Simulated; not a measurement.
Relaxed CoPdO2 (delafossite type, space group R-3m):

```yaml
crystal:
  lattice:
    - [1.43097, 0.82617, 5.94471]
    - [-1.43097, 0.82617, 5.94471]
    - [0.00000, -1.65234, 5.94471]
  atoms:
    - { symbol: Pd, position: [0.00000, 0.00000, 0.00000] }
    - { symbol: Co, position: [0.50000, 0.50000, 0.50000] }
    - { symbol: O, position: [0.11283, 0.11283, 0.11283] }
    - { symbol: O, position: [0.88717, 0.88717, 0.88717] }
```

Level of theory: PBE (plane waves to 420 eV, PAW, scalar-relativistic). k mesh 13×13×13 (Γ-centred), Fermi-Dirac smearing 0.05 eV. With partly filled bands, energies and forces of such displacements shift with the k mesh and the smearing. On this mesh the relaxed cell isn't quite at rest: it carries a pressure of 0.1 GPa (compression positive) at the zero of the scan. CoPdO2 is run without spin polarisation and with no Hubbard U. CoPdO2 was placed on the delafossite prototype; in this space group it isn't among the measured cells at hand, so whether it has been observed is unchecked. CoPdO2 was relaxed with its symmetry unable to fall.

One atom of the cell was then moved (with its periodic images), all else fixed, and the forces (eV/Å) came out as:

```json
[
 {"atom": "Pd1", "Fx": "0.252", "Fy": "0.008", "Fz": "0.001"},
 {"atom": "Co2", "Fx": "0.988", "Fy": "0.064", "Fz": "-0.096"},
 {"atom": "O3", "Fx": "-0.112", "Fy": "0.000", "Fz": "0.004"},
 {"atom": "O4", "Fx": "-1.128", "Fy": "-0.072", "Fz": "0.091"}
]
```

Task: Which atom was moved, and by which vector (Å)?

Result: O4, by (0.08, 0.00, 0.00), 0.08 Å in all.

(For displaced atoms, the force is minus the slope of the energy, and its curvature is a force constant, which sets phonon frequencies.)
